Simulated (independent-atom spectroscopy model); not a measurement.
Calculated: angle-resolved photoelectron peak ratio of a uniform film on a substrate, with effective attenuation lengths from TPP-2M inelastic mean free paths (nominal band gaps) corrected for elastic scattering by the single-scattering albedo, Dirac-Hartree-Slater cross sections, magic-angle geometry in the dipole approximation. Angles are from the surface normal. Film AlAs (3.33 g/cm³) on GaN (6.15 g/cm³), photon energy 1253.6 eV, peaks As 3p3/2 (film) and Ga 3p3/2 (substrate).

Attenuation lengths: 2.29 nm for the film peak in the film, 2.36 nm for the substrate peak in the film and 1.76 nm in the substrate.

Problem. The model is R = R∞·[1 − exp(−d/(L_f cos θ))]/exp(−d/(L_s cos θ)), with L_f and L_s the lengths of the film and substrate peaks in the film, and R∞ = 0.7234 the ratio of the two bulk signals. How thick is the film?

| emission angle (°) | film/substrate ratio |
| --- | --- |
| 0 | 0.354 |
| 10 | 0.361 |
| 20 | 0.382 |
| 30 | 0.422 |
| 40 | 0.492 |
| 45 | 0.545 |
| 50 | 0.618 |
| 55 | 0.721 |

Solution. d = 0.92 nm. At normal emission 1 − exp(−d/L_f) = 0.331 and exp(−d/L_s) = 0.677, which gives R ≈ 0.354.
